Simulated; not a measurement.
Problem. Each is relaxed and computed with DFT-r²SCAN with PAW potentials. Which is the only metal?
A) SiO2, P4_2/nmc (Si on 2a, O on 4d)
B) HfCuSi, Pnma (Hf on 4c, Si on 4c, Cu on 4c)
C) Cu2SiSe3, Cc (Pearson symbol mS24)
D) HfSiO4, I4_1/amd (Hf on 4a, Si on 4b, O on 16h)

Solution. B, HfCuSi, Pnma (Hf on 4c, Si on 4c, Cu on 4c). HfCuSi: metal; Cu2SiSe3: gap 0.68 eV (direct); HfSiO4: gap 6.00 eV (indirect); SiO2: gap 5.93 eV (indirect). Constructed cells (a structure type filled with these elements, in neither database checked): SiO2, P4_2/nmc (Si on 2a, O on 4d). Not the usual ambient phase: SiO2, P4_2/nmc (Si on 2a, O on 4d). Standing as an ambient phase not checked: HfCuSi, Pnma (Hf on 4c, Si on 4c, Cu on 4c); Cu2SiSe3, Cc (Pearson symbol mS24). Perhaps ordered models of mixed-site phases: Cu2SiSe3, Cc (Pearson symbol mS24). All cells were relaxed under the symmetry of their starts (and spin orders); stability against distortions was not tested throughout. Rows with no word on spin ran without spin polarisation. Spin–orbit coupling is left out wherever it is not named.

Potentials: the later of the program's two PAW sets.
